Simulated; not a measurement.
Cu3Au:
```
Cu3Au
1.0
    3.73441     0.00000     0.00000
    0.00000     3.73441     0.00000
    0.00000     0.00000     3.73441
Cu Au
3 1
Cartesian
  0.00000   1.86720   1.86720
  1.86720   0.00000   1.86720
  1.86720   1.86720   0.00000
  0.00000   0.00000   0.00000
```

Relaxed with r²SCAN. Special points in fractions of this cell's reciprocal vectors: Γ (0.000, 0.000, 0.000); X (0.000, 0.500, 0.000); M (0.500, 0.500, 0.000); R (0.500, 0.500, 0.500).

Problem. List the band energies nearest the Fermi level at these points for plane-wave PAW r²SCAN with spin–orbit coupling.

Solution. In eV from the Fermi level; about four levels below and three above (degenerate sets whole), none deeper than 8.9 eV; points with the same levels are listed once.

```json
[
 {"k": "Γ", "below": "-1.47 -1.47 -1.47 -1.47 -1.29 -1.29", "above": "0.73 0.73 1.41 1.41 1.41 1.41"},
 {"k": "X", "below": "-1.69 -1.69 -1.50 -1.50", "above": "5.46 5.46 6.29 6.29"},
 {"k": "M", "below": "-0.56 -0.56 -0.49 -0.49", "above": "0.34 0.34 8.85 8.85"},
 {"k": "R", "below": "-0.92 -0.92 -0.92 -0.92", "above": "2.51 2.51 4.30 4.30 4.30 4.30"}
]
```

Space group Pm-3m (Cu3Au type). Symmetry was held in the r²SCAN relaxation; of distortions, only those at the zone centre were tested. The run is not spin-polarised.

Potentials: the later of the program's two PAW sets.
